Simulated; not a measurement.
SnC (wurtzite, P6_3mc) at seven volumes, plane-wave PAW PBE, shape and atoms relaxed at each. One row is withheld.

```csv
V (Å³/atom),P (GPa),gap on the k-mesh (eV)
14.943,14.48,1.35
15.435,8.81,1.16
15.928,4.03,0.98
16.421,0.00,0.80
16.913,-3.40,0.61
17.406,-6.25,0.43
17.898,?,?
```

**Question.** Fit the shown pressures and predict the withheld one.

**Answer.** P = (3/2)B₀(x^(7/2) − x^(5/2))[1 + (3/4)(B′ − 4)(x − 1)] with x = (V₀/V)^(2/3). Least squares on the six rows gives V₀ = 16.421 Å³/atom, B₀ = 123 GPa, B′ = 4.69. At V = 17.898, x = 0.9442 and P = -8.66 GPa. The run itself gave -8.64 GPa.

**Question.** Do the same for the gap.

**Answer.** A parabola in y = ln(V/V₀) gives E_g = 0.80 + (-6.1)y + (-3)y² eV; at y = 0.0861 that is 0.25 eV. The run gave 0.25 eV.

The start of the workflow was typed in or built on a structure type; neither database checked (COD, Materials Project) lists it. This wurtzite SnC is a hypothetical crystal. The PBE relaxation kept the symmetry of its start; its stability against distortions is not shown here. Its formation energy is positive at this level, so it is unstable against separation into the elements. Spin–orbit coupling is left out wherever it is not named.

Potentials: the earlier of the program's two PAW sets.
